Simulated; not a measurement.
## From formation energies to a reaction energy: Ti2H3

Computed with DFT PBE, scalar-relativistic, plane waves, PAW. Settings: cutoff 420 eV, Γ-centred meshes spaced at most about 0.3 Å⁻¹, and about 0.25 Å⁻¹ or finer for metals (2π included), Gaussian smearing. Spin is collinear in cells that carry moments; the others ran without spin or lost their moments.

Formation energies are uncorrected and refer to the elements' standard structures at the same level (H₂ as a molecule).

Temperature and zero-point effects are left out. With hydrogen, zero-point motion can shift formation energies by some tens of meV/atom. Another magnetic order may lie lower.

A trial structure of Ti2H3 (reached from: random cell; relaxed: space group P6mm (No. 183), a = 3.021 Å, c = 6.341 Å) has a formation energy of 0.094 eV/atom. At its composition the lowest mixture among the elements and 5 reference phases computed alike (others may be missing) consists of these:

```json
{"phase": "Ti (solid)", "source": "element", "ΔE_f (eV/atom)": "-0.005"}
{"phase": "TiH2 (I4/mmm)", "source": "Materials Project", "ΔE_f (eV/atom)": "-0.494"}
```

The lowest database cell of Ti (-0.005) lies slightly below the reference, hence the non-zero entry.

Question: Write the balanced decomposition and find its energy per atom, per formula unit and per mole of formula units.

Answer: Balancing Ti and H gives 2 Ti2H3 → Ti + 3 TiH2. The left side holds 10 atoms, and the products take 1/10 (Ti) and 9/10 (TiH2) of them. The mixture therefore lies at 1/10 × (-0.005) + 9/10 × (-0.494) = -0.445 eV/atom. The reaction energy is -0.445 − (0.094) = -0.539 eV/atom. Times 5 atoms that is -2.695 eV per Ti2H3, and times 96.485 it is -260 kJ per mole of Ti2H3. Decomposition is downhill, so the trial structure is unstable against this mixture.
